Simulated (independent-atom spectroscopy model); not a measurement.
## CsTaWO₆: electron backscattering and penetration

Material: CsTaWO₆, density 6.751 g/cm³ (from a DFT-relaxed cell). Simulated by single-scattering Monte Carlo in a thick homogeneous target (6000 tracks per energy, so values carry statistical noise): Dirac partial-wave elastic cross sections of free atoms and continuous slowing down by the Joy-Luo formula, without straggling or secondary electrons. Tracks are followed down to 3 % of the beam energy or 100 eV, whichever is larger.

Input settings:

```yaml
task: "sem"
elements: ["Cs", "Ta", "W", "O"]
counts: [1, 1, 1, 6]
density: 6.751   # g/cm^3
beam_energy: [5, 20, 25]   # keV
tilt: 60   # deg
```

Beam tilt 60° from the normal.

```
beam (keV)  backscatter coefficient  mean exit energy / beam energy  depth holding 99 % of tracks (nm)  median deposition depth (nm)  radius holding 90 % of exits (nm)
         5                     0.55                            0.77                                150                            35                                 89
        20                     0.57                            0.81                               1300                           330                                710
        25                     0.60                            0.81                               1900                           470                               1100
```

Run: 0.81 s of CPU time on 1 thread of Intel(R) Xeon(R) Processor @ 2.60GHz (shared host), peak memory 0.87 GiB.
